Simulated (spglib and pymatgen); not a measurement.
Film: LuN, Fm-3m (No. 225), a = b = c = 4.7240 Å, α = β = γ = 90.00°.

Substrate: AlN, P6₃mc (No. 186), a = b = 3.1286 Å, c = 5.0170 Å, α = β = 90.00°, γ = 120.00°; face (100).

Q: How well do low-index faces of LuN match AlN (100)? Give a small common cell within about 3 % in length and 1 % in angle.

A: Several could match; the one computed here: lattice matching after Zur and McGill, cells up to 250 Å², about 3 % in length and 1 % in angle, strain as put on the film; geometry alone, chemistry at the interface ignored.

| film face | film meshes | substrate meshes | area (Å²) | side 1 (Å) | side 2 (Å) | angle (°) | strain 1 (%) | strain 2 (%) |
|---|---|---|---|---|---|---|---|---|
| (001) | 13 | 9 | 141.3 | 10.51 | 13.48 | 85.5 | -0.5 | -2.1 |
| (110) | 6 | 6 | 94.2 | 9.39 | 10.03 | 90.0 | -0.7 | +0.1 |
| (111) | 22 | 14 | 219.7 | 5.91 | 37.17 | 89.3 | +2.2 | +1.2 |
| (211) | 4 | 7 | 109.9 | 10.51 | 10.64 | 79.2 | -0.5 | +0.8 |

AlN: Coordinates from mp-661 of the Materials Project (computed, not measured).

Coordinates from mp-1102 of the Materials Project (computed, not measured). (spglib and pymatgen; tolerance 0.01 Å.)
